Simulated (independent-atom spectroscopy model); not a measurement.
# ReP₃: X-ray fluorescence

Material: ReP₃, density 7.478 g/cm³ (from a DFT-relaxed cell). Simulated primary fluorescence of a thick homogeneous sample (Sherman equation, xraylib cascade cross sections); no secondary enhancement or detector response. Only a fixed set of main lines is modelled (Kα, Kβ; from Sc Lℓ, Lη, Lα, Lβ1-4,6,15, Lγ1-3; from Gd Mα and Mβ, which are rough), and Siegbahn partners within 80 eV are merged at their weighted mean. Lines under 1 keV or 0.3 % are left out.

Conditions: 30 keV photons, incidence 45°, take-off 45° from the surface.

| energy (keV) | assignment | relative intensity | depth (μm) |
| --- | --- | --- | --- |
| 1.837 | Re Mα1,2 | 3.8 | 1.0 |
| 1.901 | Re Mβ | 0.84 | 0.66 |
| 7.604 | Re Lℓ | 3.5 | 5.2 |
| 8.646 | Re Lα1,2 | 100.0 | 7.0 |
| 9.027 | Re Lη | 1.9 | 7.8 |
| 9.845 | Re Lβ4 | 15.4 | 9.4 |
| 9.910 | Re Lβ6 | 1.5 | 9.5 |
| 10.010 | Re Lβ1 | 91.2 | 9.7 |
| 10.159 | Re Lβ3 | 20.3 | 10 |
| 10.274 | Re Lβ2,15 | 26.2 | 10 |
| 11.685 | Re Lγ1 | 12.1 | 6.8 |
| 12.050 | Re Lγ2,3 | 5.3 | 5.6 |

The depth is the 1/e sampling depth of each line in this geometry.

No peak is listed for P: its lines are not excited, lie outside the range or fall under the cut.
